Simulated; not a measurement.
Space group Pnma (No. 62); a = 9.2351 Å, b = 13.8785 Å, c = 5.3747 Å, α = 90.00°, β = 90.00°, γ = 90.00°

```
atom  site  symmetry       x       y       z
----  ----  --------  ------  ------  ------
Sr      4c       .m.  0.0157  0.2500  0.0026
Sr      8d         1  0.1626  0.5895  0.4826
Rh      8d         1  0.1736  0.1573  0.4821
Rh      4a        -1  0.0000  0.0000  0.0000
N       4c       .m.  0.2441  0.7500  0.2212
N       8d         1  0.0872  0.0760  0.2441
```

Task: Which lines does a powder of this crystal give with Cu Kα1 radiation (λ = 1.54056 Å)?

Result: Simulated powder pattern, Cu Kα1, λ = 1.54056 Å (kinematic, ideal powder, no thermal factors, no anomalous dispersion; the 30 strongest lines at most, above 1 %, up to 2θ = 90°):

```json
[
 {"2θ (°)": "20.14", "d (Å)": "4.405", "I/Imax (%)": "11", "hkl": "(111)"},
 {"2θ (°)": "20.25", "d (Å)": "4.381", "I/Imax (%)": "9.1", "hkl": "(210)"},
 {"2θ (°)": "27.18", "d (Å)": "3.278", "I/Imax (%)": "13", "hkl": "(131)"},
 {"2θ (°)": "27.26", "d (Å)": "3.268", "I/Imax (%)": "6.9", "hkl": "(230)"},
 {"2θ (°)": "32.17", "d (Å)": "2.780", "I/Imax (%)": "69", "hkl": "(141)"},
 {"2θ (°)": "32.25", "d (Å)": "2.774", "I/Imax (%)": "32", "hkl": "(240)"},
 {"2θ (°)": "33.31", "d (Å)": "2.687", "I/Imax (%)": "44", "hkl": "(002)"},
 {"2θ (°)": "33.52", "d (Å)": "2.671", "I/Imax (%)": "100", "hkl": "(301)"},
 {"2θ (°)": "37.72", "d (Å)": "2.383", "I/Imax (%)": "25", "hkl": "(151)"},
 {"2θ (°)": "37.78", "d (Å)": "2.379", "I/Imax (%)": "7.7", "hkl": "(250)"},
 {"2θ (°)": "43.57", "d (Å)": "2.076", "I/Imax (%)": "7.7", "hkl": "(232)"},
 {"2θ (°)": "47.04", "d (Å)": "1.930", "I/Imax (%)": "26", "hkl": "(242)+(261)"},
 {"2θ (°)": "47.25", "d (Å)": "1.922", "I/Imax (%)": "11", "hkl": "(440)"},
 {"2θ (°)": "49.97", "d (Å)": "1.824", "I/Imax (%)": "9.6", "hkl": "(171)"},
 {"2θ (°)": "51.24", "d (Å)": "1.781", "I/Imax (%)": "7.8", "hkl": "(252)"},
 {"2θ (°)": "51.44", "d (Å)": "1.775", "I/Imax (%)": "7.2", "hkl": "(450)"},
 {"2θ (°)": "56.58", "d (Å)": "1.625", "I/Imax (%)": "6.1", "hkl": "(181)"},
 {"2θ (°)": "58.81", "d (Å)": "1.569", "I/Imax (%)": "11", "hkl": "(143)"},
 {"2θ (°)": "59.04", "d (Å)": "1.563", "I/Imax (%)": "9.3", "hkl": "(442)+(461)"},
 {"2θ (°)": "59.17", "d (Å)": "1.560", "I/Imax (%)": "12", "hkl": "(541)"},
 {"2θ (°)": "59.66", "d (Å)": "1.548", "I/Imax (%)": "17", "hkl": "(303)"},
 {"2θ (°)": "60.06", "d (Å)": "1.539", "I/Imax (%)": "7.5", "hkl": "(600)"},
 {"2θ (°)": "62.46", "d (Å)": "1.486", "I/Imax (%)": "5.1", "hkl": "(153)"},
 {"2θ (°)": "62.67", "d (Å)": "1.481", "I/Imax (%)": "6.1", "hkl": "(452)"},
 {"2θ (°)": "63.51", "d (Å)": "1.464", "I/Imax (%)": "4.8", "hkl": "(191)"},
 {"2θ (°)": "69.96", "d (Å)": "1.344", "I/Imax (%)": "5.5", "hkl": "(004)"},
 {"2θ (°)": "70.44", "d (Å)": "1.336", "I/Imax (%)": "11", "hkl": "(602)"},
 {"2θ (°)": "73.68", "d (Å)": "1.285", "I/Imax (%)": "4.4", "hkl": "(292)+(214)"},
 {"2θ (°)": "79.13", "d (Å)": "1.209", "I/Imax (%)": "4.4", "hkl": "(244)"},
 {"2θ (°)": "79.40", "d (Å)": "1.206", "I/Imax (%)": "4.7", "hkl": "(543)"}
]
```

Relaxed structure: PBE, not spin-polarised, no dispersion term. These elements were put into this structure type; it need not be a real phase. Worked out with spglib and pymatgen to 0.01 Å.
